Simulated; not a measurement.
## V as a free-standing sheet: computed properties

V:
```xyz
4
Lattice="4.6010 0.0000 0.0000 0.0000 4.6010 0.0000 0.0000 0.0000 26.0000" Properties=species:S:1:pos:R:3 pbc="T T F"
V      0.8978     3.1983    13.0000
V      3.7032     1.4027    13.0000
V      1.4027     0.8978    13.0000
V      3.1983     3.7032    13.0000
```
Free-standing layer in the xy plane with vacuum along z and no interaction between images.

Method: PBE in a plane-wave PAW code. Lattice and atoms are relaxed at this level; other levels are named.

### Structure

```json
{
 "In-plane lattice": "a = 4.601 Å",
 "distance_between_the_outermost_nuclei": "0.00 Å"
}
```

### Electronic structure

```json
{
  "electronic_character": "metallic",
  "work_function": "5.03 eV"
}
```

Space group P4/mbm. The layer was typed in or built on a layer type; whether it exists free-standing was not checked. It is flat by the symmetry kept. Symmetry was held in the PBE relaxation; its stability against distortions is not shown here. The workflow began spin-polarised and lost its moments.

Potentials: the later of the program's two PAW sets.
